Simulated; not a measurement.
**TiOs₃: what symmetry allows forces and stress to be**

```
Ti Os
1.0
     3.88773    0.00000    0.00000
     0.00000    3.88773    0.00000
     0.00000    0.00000    3.88773
Ti Os
1 3
Direct
  0.00000 0.00000 0.03858
  0.50000 0.50000 0.00000
  0.50000 0.00000 0.50000
  0.00000 0.50000 0.50000
```

All numbers below come from DFT PBE, scalar-relativistic, plane waves, PAW.

Plane waves to 420 eV, a k mesh through Γ of 10×10×10 on the computed 4-atom cell and Gaussian smearing (0.10 eV); no spin polarisation.

This distorted cell has space group P4mm, with 8 operations.

Q: Without a calculation: in which directions can each atom feel a force?

A: A force must be left unchanged by every operation that keeps its atom in place, so it lies in the space that those operations leave fixed. Atoms that the group maps onto each other feel forces of one size.
```
atom site symmetry operations at the site equivalent to atom allowed force (Cartesian)
 Ti1            4mm                       8                   1   along (0.00, 0.00, 1.00)
 Os2            4mm                       8                   2   along (0.00, 0.00, 1.00)
 Os3           2mm.                       4                   3   along (0.00, 0.00, 1.00)
 Os4           2mm.                       4                   3   along (0.00, 0.00, 1.00)
```

That leaves 3 independent force components of 12, tied by 1 condition that the forces sum to zero, so 2 remain. A relaxation in this cell that keeps the symmetry moves the atoms in these directions alone.

Q: And the stress tensor?

A: It must be invariant under the point group, which leaves 2 independent components: yz, xz, xy vanish; xx = yy.

Q: Do the computed values obey this?

A: Yes. Forces (eV/Å):
```
Ti1  0.000  0.000 -1.311
Os2  0.000  0.000 -0.239
Os3  0.000  0.000  0.775
Os4  0.000  0.000  0.775
```

Stress (GPa, compression positive, xx yy zz yz xz xy): 0.05 0.05 -0.42 0.00 0.00 0.00. The program imposes the same operations on density, forces and stress, so this confirms the analysis and is no independent test of the calculation.

Spin–orbit coupling is left out, which can shift energies with elements as heavy as these. Spin polarisation was left out, and a magnetic state may lie lower.

The PBE single point behind this (4 atoms in its input) took 27 s (wall time) on one thread (processor not recorded). Launch command: `dft run input.yaml --threads 1 --pin off --max-ram 1331MiB --backend cpu --events-out ev --progress --plain --runs-dir out`. The program was a development build.
